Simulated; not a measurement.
Relaxed-ion elastic tensor of TiPbO3 in space group P4mm (No. 99; Pb on 1a, Ti on 1b, O on 1b, O on 2c) in GPa (Voigt order), PBE in a plane-wave PAW code; density 7.14 g/cm³, 14.09 Å³ per atom.

```
 171  79.4  44.8   0.0   0.0   0.0
79.4   171  44.8   0.0   0.0   0.0
44.8  44.8  45.8   0.0   0.0   0.0
 0.0   0.0   0.0  32.7   0.0   0.0
 0.0   0.0   0.0   0.0  32.7   0.0
 0.0   0.0   0.0   0.0   0.0  86.8
```

Question: Is the crystal mechanically stable?

Answer: Yes: the smallest eigenvalue of C is 27.7 GPa.

Question: Work out the Voigt, Reuss and Hill averages.

Answer: K_V = 80.5, K_R = 45.8, K_H = 63.1; G_V = 45.0, G_R = 31.3, G_H = 38.1 GPa.

Question: Give Young's modulus, Poisson's ratio, Pugh's ratio and the universal anisotropy index.

Answer: E = 9KG/(3K + G) = 95.2 GPa; ν = 0.25; K/G = 1.66 (near the Pugh limit of 1.75, no verdict); A_U = 5G_V/G_R + K_V/K_R − 6 = 2.94.

Question: Estimate the sound speeds and the Debye temperature.

Answer: v_l = √((K + 4G/3)/ρ) = 4000 m/s, v_t = √(G/ρ) = 2310 m/s, mean 2560 m/s; Θ = (h/k)(3n/4πV)^(1/3) v_m = 316 K.

Question: How much does each axis shrink under pressure?

Answer: Linear compressibilities β_i = Σ_j S_ij (j = 1 to 3): x 0.13, y 0.13, z 22 per TPa.

Its axis ratio c/a = 1.25 departs by over 6 % from that of the usual cell of this phase: another minimum, or an error of the functional. Symmetry was held in the PBE relaxation; phonons on a q-mesh show no instability. The run is not spin-polarised. Scalar-relativistic: spin–orbit coupling is off unless named, which matters more the heavier the elements.

Potentials: the later of the program's two PAW sets.
